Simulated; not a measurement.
# VPt2: from a starting cell to a relaxed one

The start is a generated trial cell of VPt2 in the AFLOW prototype A2B_tP6_136_f_a (C4, as in TiO2). A full variable-cell relaxation at zero pressure is run with PBEsol (plane waves to 420 eV, PAW, scalar-relativistic). The first steps use a coarse 7×7×10 k-mesh.

Starting cell:
```
VPt2
1.0
    5.12484     0.00000     0.00000
    0.00000     5.12484     0.00000
    0.00000     0.00000     3.30043
V Pt
2 4
Direct
  0.00000   0.00000   0.00000
  0.50000   0.50000   0.50000
  0.30496   0.30496   0.00000
  0.80496   0.19504   0.50000
  0.19504   0.80496   0.50000
  0.69504   0.69504   0.00000
```
Spin-polarised start, with parallel moments on V.

**Question.** How does the volume per atom move from start to end?

**Answer.** +29.4 %, from 14.45 to 18.69 Å³/atom.

**Question.** How do the shortest distances between atoms change?

**Answer.** The closest pairs of elements (up to four, under 3.6 Å), start → end: Pt–V 2.17 → 2.37 Å; Pt–Pt 2.83 → 2.82 Å; V–V 3.30 → 3.93 Å.

**Question.** What band gap does the relaxed structure have at this level?

**Answer.** Zero (metallic).

**Question.** Write out the relaxed structure.

**Answer.** 
Space group P4₂/mnm (No. 136); a = 5.342 Å, b = 5.342 Å, c = 3.930 Å, α = 90.00°, β = 90.00°, γ = 90.00°

```csv
atom,site,symmetry,x,y,z
V,2a,m.mm,0.0000,0.0000,0.0000
Pt,4g,m.2m,0.1869,0.1869,0.5000
```

The space group stays P4₂/mnm (No. 136) (the run could not lower it); the end is rutile type, with 6 atoms in the primitive cell. Final values are on a 9×9×12 k-mesh of the relaxed cell. No spin polarisation in the result: the starting moments vanished.

The run could not lower the symmetry of its start; a shaken copy of this end point relaxes with PBEsol to P-1 (No. 2), 1.15 eV/atom lower.

The relaxed structure here is a generated cell of VPt2: the first start was made by placing the elements on the sites of a structure type, and the end was not matched to a known phase here, so it may be hypothetical.
